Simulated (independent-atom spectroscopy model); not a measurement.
BiAsPbO₅: ion backscattering

Material: BiAsPbO₅, density 7.484 g/cm³ (from a DFT-relaxed cell). Simulated ion backscattering from a thin film (Rutherford cross sections with L'Ecuyer screening, mean atomic weights, no energy loss or resonances); ideal resolution, and atoms about as light as the ion give no peak.

Input settings:

```yaml
task: "rbs"
elements: ["Bi", "As", "Pb", "O"]
counts: [1, 1, 1, 5]
density: 7.484   # g/cm^3
ion: "He"
ion_energy: 2.0   # MeV
scattering_angle: 150   # deg
```

Conditions: 2 MeV ⁴He ions, scattering angle 150°.

| energy (keV) | assignment | relative intensity | kinematic factor | cross section (b/sr) |
| --- | --- | --- | --- | --- |
| 770 | O | 4.2 | 0.3848 | 0.0850 |
| 1638 | As | 15.9 | 0.8191 | 1.60 |
| 1861 | Pb | 97.6 | 0.9304 | 9.83 |
| 1862 | Bi | 100.0 | 0.9310 | 10.1 |
